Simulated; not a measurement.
Data:

CdI2:
```xyz
9
Lattice="4.2646 0.0000 0.0000 -2.1323 3.6933 0.0000 0.0000 0.0000 20.9499" Properties=species:S:1:pos:R:3 pbc="T T T"
Cd     2.1323     1.2311     6.9784
Cd     0.0000     2.4622    13.9715
Cd     0.0000     0.0000     0.0000
I      0.0000     2.4622     1.7171
I      2.1323     1.2311    19.2328
I      0.0000     2.4622     8.6953
I      2.1323     1.2311    12.2547
I      0.0000     0.0000     5.2611
I      0.0000     0.0000    15.6888
```

This is the r²SCAN+D4-relaxed structure. Tensor components refer to the Cartesian frame of this cell.

Question: All from DFT-r²SCAN+D4 with PAW potentials, unless another level is named. Give the HSE06 gap on the r²SCAN+D4 cell.

Answer: 3.18 eV.

Question: Predict the hole effective mass with spin–orbit coupling.

Answer: 0.49, 0.49, 3.7 mₑ (principal values).

Question: Predict the valence-band maximum.

Answer: off the standard path, at k = (0.000, 0.125, 0.203) in fractions of the reciprocal vectors.

Space group P-3m1. The workflow started from a Materials Project entry (that database holds measured and hypothetical structures alike); the Crystallography Open Database files this formula in space group No. 164, but the cells were not matched. Its standing as an ambient phase is unchecked. The r²SCAN+D4 relaxation kept the symmetry of its start; its stability against distortions is not shown here. Spin–orbit coupling is left out wherever it is not named.

Potentials: the later of the program's two PAW sets.
